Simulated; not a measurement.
Input and command of a calculation (plane waves; scalar-relativistic PAW potentials unless the input names others):

```yaml
crystal:
  lattice:
    - [1.7742984065, 1.0243916626, 6.0514975432]
    - [-1.7742984065, 1.0243916626, 6.0514975432]
    - [0.0, -2.0487833253, 6.0514975432]
  atoms:
    - { symbol: Au, position: [0.782193477, 0.782193477, 0.782193477] }
    - { symbol: Au, position: [0.217806523, 0.217806523, 0.217806523] }
    - { symbol: Br, position: [0.0, 0.0, 0.0] }
basis:
  ecutwfc: 420
kpoints:
  mp_grid: { grid: [18, 18, 18] }
hamiltonian:
  xc: pbe
scf:
  occupation: { method: gaussian, width: 0.1 }
  max_iter: 80
output:
  forces: true
  eigenvalues: true
  stress: true
```

```bash
dft run input.yaml --threads 1 --pin off --max-ram 2560MiB --backend cpu --events-out ev --progress --plain --runs-dir out
```

Problem. Will this input run?

Solution. The program refuses it, because of a misspelt key (the key scf.occupations typed as occupation). With the key spelt rightly it is accepted.

Abridged log:
```
Error: YAML parse error: error: line 17 column 3: unknown field `occupation`, expected one of max_iter, algorithm, n_extra_bands, self_checks, convergence, lower_state_search, omitted_lower_state_checks, lower_solution_reach, mixing, occupations, eigensolver, initial_density, exx
  --> <input>:17:3
   |
15 |   xc: pbe
16 | scf:
17 |   occupation: { method: gaussian, width: 0.1 }
   |   ^ unknown field `occupation`, expected one of max_iter, algorithm, n_extra_bands, self_checks, convergence, lower_state_search, omitted_lower_state_checks, lower_solution_reach, mixing, occupations, eigensolver, initial_density, exx
18 |   max_iter: 80
19 | output:
   |
```